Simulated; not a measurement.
Input:

SnO2:
```
SnO2
1.0
    4.82752     0.00000     0.00000
    0.00000     4.82752     0.00000
    0.00000     0.00000     3.23823
Sn O
2 4
Direct
  0.00000   0.00000   0.00000
  0.50000   0.50000   0.50000
  0.30660   0.30660   0.00000
  0.80660   0.19340   0.50000
  0.19340   0.80660   0.50000
  0.69340   0.69340   0.00000
```

This is the PBE-relaxed structure. Tensor components refer to the Cartesian frame of this cell.

Task: All from DFT-PBE with PAW potentials, unless another level is named. Predict the electron effective mass.

Result: 0.16, 0.17, 0.17 mₑ (principal values).

Task: What about the formation energy from the elements (no fitted shifts)?

Result: -1.60 eV/atom.

Task: Next, the hole effective mass?

Result: 1.9 along z (mₑ).

Task: Give the valence-band maximum.

Result: at Γ.

Task: Predict the weight of the valence-edge state by species (Voronoi cells).

Result: O 99 %.

Task: What about the weight of the conduction-edge state by species (Voronoi cells)?

Result: O 52 %, Sn 48 %.

Space group P4_2/mnm (rutile). Symmetry was held in the PBE relaxation. The references are the lowest solids computed at this level, not always the standard phases (solids in place of the gases). Scalar-relativistic: spin–orbit coupling is off unless named, which matters more the heavier the elements.

Potentials: the later of the program's two PAW sets.

Edges and masses are those of Kohn–Sham bands, whose gap is no quasiparticle gap.
